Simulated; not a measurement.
An input:

Input:
```yaml
crystal:
  lattice:
    - [1.9700998363, -3.4889628216, 0.0]
    - [1.9700998363, 3.4889628216, 0.0]
    - [0.0, 0.0, 17.1609378806]
  atoms:
    - { symbol: Cu, position: [0.3475944461, 0.6524055539, 0.6109215937] }
    - { symbol: Cu, position: [0.6524055539, 0.3475944461, 0.3890784063] }
    - { symbol: Cu, position: [0.6524055539, 0.3475944461, 0.1109215937] }
    - { symbol: Cu, position: [0.3475944461, 0.6524055539, 0.8890784063] }
    - { symbol: Cu, position: [0.4161107628, 0.5838892371, 0.25] }
    - { symbol: Cu, position: [0.5838892371, 0.4161107628, 0.75] }
    - { symbol: Se, position: [0.7438929721, 0.2561070279, 0.25] }
    - { symbol: Se, position: [0.2561070279, 0.7438929721, 0.75] }
    - { symbol: Se, position: [0.9861024592, 0.0138975408, 0.069844254] }
    - { symbol: Se, position: [0.0138975408, 0.9861024592, 0.930155746] }
    - { symbol: Se, position: [0.0138975408, 0.9861024592, 0.569844254] }
    - { symbol: Se, position: [0.9861024592, 0.0138975408, 0.430155746] }
kpoints:
  mp_grid: { grid: [12, 12, 3] }
  band_path:
    path:
      - [[0.0, 0.0, 0.0], [-0.5, 0.5, 0.0], [-0.3297120164, 0.6702879836, 0.0]]  # Γ-Y-C_0
      - [[0.3297120164, 0.3297120164, 0.0], [0.0, 0.0, 0.0], [0.0, 0.0, 0.5], [0.3297120164, 0.3297120164, 0.5]]  # Σ_0-Γ-Z-A_0
      - [[-0.3297120164, 0.6702879836, 0.5], [-0.5, 0.5, 0.5], [-0.5, 0.5, 0.0]]  # E_0-T-Y
      - [[0.0, 0.0, 0.0], [0.0, 0.5, 0.0], [0.0, 0.5, 0.5], [0.0, 0.0, 0.5], [-0.5, 0.5, 0.5]]  # Γ-S-R-Z-T
    npoints: 10
hamiltonian:
  xc: r2scan
  pseudopotentials: { paw: { folder: ./paw }, kind: paw }
scf:
  n_extra_bands: 24
  convergence: { dr2_threshold: 0.0000000001 }
  occupations: { method: gaussian, width: 0.05 }
checkpoint: { write: metal.run }
output:
  forces: true
  stress: true
  eigenvalues: true
  cutoff_correction: 700 eV
  dos:
    e_range: [-15.0, 12.0]
    de: 0.05
    nscf_kmesh: { grid: [18, 18, 4] }
    projected: { site_lists: { cell: [Cu, Se] } }
```

Problem. How many symmetry operations and irreducible k-points will the run report?

Solution. 8 operations, 86 of 432 k-points.

Problem. With a cutoff of 500 eV, how many plane waves at Γ?

Solution. 6005.

It took roughly 22 core-minutes on shared server cores.

Space group Cmcm. The workflow started from a Materials Project entry (that database holds measured and hypothetical structures alike); the Crystallography Open Database copy checked does not list it. COD files the formula under space group No. 194, so this cell is another polymorph or a model. Its standing as an ambient phase is unchecked. Symmetry was held in the r²SCAN relaxation; whether a distortion lowers the energy is not shown. No spin polarisation was allowed.

Potentials: the earlier of the program's two PAW sets. The files were generated under PBE; for other functionals the program regenerates the frozen cores, and for LDA and PBEsol the local potential too.

The program is a plane-wave DFT code.
